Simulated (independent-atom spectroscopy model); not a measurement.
Simulated: specular X-ray reflectivity by Parratt recursion with Névot-Croce roughness and Henke factors; no beam divergence or background; θ is the grazing angle of incidence, not 2θ. Photon energy 17479.3 eV (λ = 0.7093 Å).

Problem. A film of Sc lies on SiC (density 3.21 g/cm³, roughness 0.12 nm). What thickness, density and surface roughness give this curve?

| θ (°) | log₁₀ R |
| --- | --- |
| 0.06 | -0.01 |
| 0.07 | -0.01 |
| 0.08 | -0.02 |
| 0.09 | -0.03 |
| 0.1 | -0.04 |
| 0.11 | -0.28 |
| 0.12 | -0.20 |
| 0.13 | -1.54 |
| 0.14 | -1.45 |
| 0.15 | -1.25 |
| 0.16 | -1.55 |
| 0.17 | -2.19 |
| 0.18 | -2.11 |
| 0.19 | -1.87 |
| 0.2 | -1.96 |
| 0.21 | -2.34 |
| 0.22 | -2.74 |
| 0.23 | -2.49 |
| 0.24 | -2.33 |
| 0.25 | -2.44 |
| 0.26 | -2.79 |
| 0.27 | -3.12 |
| 0.28 | -2.88 |
| 0.29 | -2.71 |
| 0.3 | -2.78 |
| 0.31 | -3.08 |
| 0.32 | -3.44 |
| 0.33 | -3.26 |
| 0.34 | -3.05 |
| 0.35 | -3.05 |
| 0.36 | -3.28 |
| 0.37 | -3.66 |
| 0.38 | -3.62 |
| 0.39 | -3.36 |
| 0.4 | -3.29 |
| 0.41 | -3.45 |
| 0.42 | -3.80 |
| 0.43 | -3.95 |
| 0.44 | -3.67 |
| 0.45 | -3.53 |
| 0.46 | -3.60 |
| 0.47 | -3.89 |
| 0.48 | -4.20 |
| 0.49 | -4.00 |
| 0.5 | -3.77 |
| 0.51 | -3.76 |
| 0.52 | -3.96 |
| 0.53 | -4.32 |
| 0.54 | -4.33 |
| 0.55 | -4.04 |

Solution. The curve was made with thickness 36.8 nm, density 2.62 g/cm³ and roughness 0.24 nm. In a fit the fringe spacing fixes the thickness, the fringe contrast the density (the film is lighter than the substrate, whose critical angle can dominate), and the decay at high angle the roughness. Three successive clear minima on this grid, from 0.43° to 0.54°, give λ/(2Δsin θ) ≈ 37 nm without a refraction correction.
